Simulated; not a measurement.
The cell whose phonons are given is a generated cell of GaPt: the first start was made by placing the elements on the sites of a structure type, and the end was not matched to a known phase here, so it may be hypothetical.

Phonons of a relaxed structure of GaPt by density-functional perturbation theory (low response-accuracy setting, no LO–TO term) at Γ and zone-boundary points with q components 0 or ½ of the primitive reciprocal vectors. These are PBEsol (plane waves to 420 eV, PAW, scalar-relativistic) values and carry that method's errors. Γ-centred k-mesh 16×16×16, Fermi–Dirac smearing 0.05 eV. The values are rounded to 5 cm⁻¹; in metals and narrow-gap cells they move by 10 % and more with mesh and smearing.

```
GaPt
1.0
    0.00000     2.54509     2.54509
    2.54509     0.00000     2.54509
    2.54509     2.54509     0.00000
Ga Pt
1 1
Cartesian
  0.00000   0.00000   0.00000
  2.54509   2.54509   2.54509
```

Space group Fm-3m (No. 225), rock salt type.

Question: Is this structure dynamically stable at those wavevectors?

Answer: It is dynamically unstable: imaginary modes at X (½, ½, 0) (95i cm⁻¹).

Question: Give the phonon wavenumbers.

Answer: 
```csv
q,wavenumbers (cm⁻¹; i marks imaginary)
Γ,"0 (×3), 165 (×3)"
"L (½, 0, 0)","65 (×2), 90, 180 (×2), 210"
"X (½, ½, 0)","95i, 55i (×2), 180 (×2), 200"
```

Question: The atoms are displaced along the most unstable mode at X (½, ½, 0) (largest move 0.15 Å) and cell and atoms are relaxed. What results?

Answer: The pattern moves Ga by 1.00, Pt by 0.85 (largest amplitude of each element, relative to the largest of all) and lowers the symmetry to P4/nmm (No. 129) in a cell of 4 atoms. On relaxation it does not go back: it reaches P4/nmm (No. 129), 0.20 eV/atom below the parent; volume -7.4 %.

Space group P4/nmm, origin choice 1 (No. 129); a = 3.4111 Å, b = 3.4111 Å, c = 5.2453 Å, α = 90.00°, β = 90.00°, γ = 90.00°

```csv
atom,site,symmetry,x,y,z
Ga,2c,4mm,0.0000,0.5000,0.3414
Pt,2c,4mm,0.5000,0.0000,0.1702
```

No spin polarisation in the result.
